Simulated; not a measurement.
YGe₂P₄:
```
CELL_PARAMETERS angstrom
      3.76843     0.00000     0.00000
     -1.88422     3.26356     0.00000
      0.00000     0.00000    46.00000
ATOMIC_POSITIONS crystal
  P  0.33333 0.66667 0.39101
  Ge 0.66667 0.33333 0.41329
  P  0.66667 0.33333 0.46343
  Y  0.00000 0.00000 0.50000
  P  0.33333 0.66667 0.53657
  Ge 0.33333 0.66667 0.58671
  P  0.66667 0.33333 0.60899
```
The layer is periodic in x and y and isolated along z.

In-plane strain on the PBE-relaxed layer, atoms relaxed; PBE (plane waves, PAW). Strained cells keep their symmetry and size, so buckling under compression is not allowed; words on stability below refer to the unstrained layer.

| strain x / y (%) | ΔE (meV/atom) | tension xx (N/m) | tension yy (N/m) | thickness (Å) | work function (eV) |
|---|---|---|---|---|---|
| -2 / -2 | 7.8 | -3.69 | -3.69 | 10.12 | 5.34 |
| -1 / 0 | 0.7 | -1.26 | -0.47 | 10.05 | 5.42 |
| 0 / 0 | 0.0 | 0.00 | 0.00 | 10.03 | 5.45 |
| 1 / 0 | ? | ? | ? | ? | ? |
| 2 / 2 | ? | ? | ? | ? | ? |

**Question.** Fill in the missing entries.

**Answer.** 
- 2 / 2, ΔE (meV/atom): 7.1
- 2 / 2, tension xx (N/m): 3.10
- 2 / 2, tension yy (N/m): 3.10
- 2 / 2, thickness (Å): 9.93
- 2 / 2, work function (eV): 5.57
- 1 / 0, ΔE (meV/atom): 0.6
- 1 / 0, tension xx (N/m): 1.17
- 1 / 0, tension yy (N/m): 0.47
- 1 / 0, thickness (Å): 10.00
- 1 / 0, work function (eV): 5.48

Space group P-3m1 (MA2Z4 (octahedral core, outer Z over the far inner Z)-type). The layer was typed in or built on a layer type; whether it exists free-standing was not checked. Symmetry was held in the PBE relaxation; its stability against distortions is not shown here. The workflow began spin-polarised and lost its moments.

Potentials: the later of the program's two PAW sets.
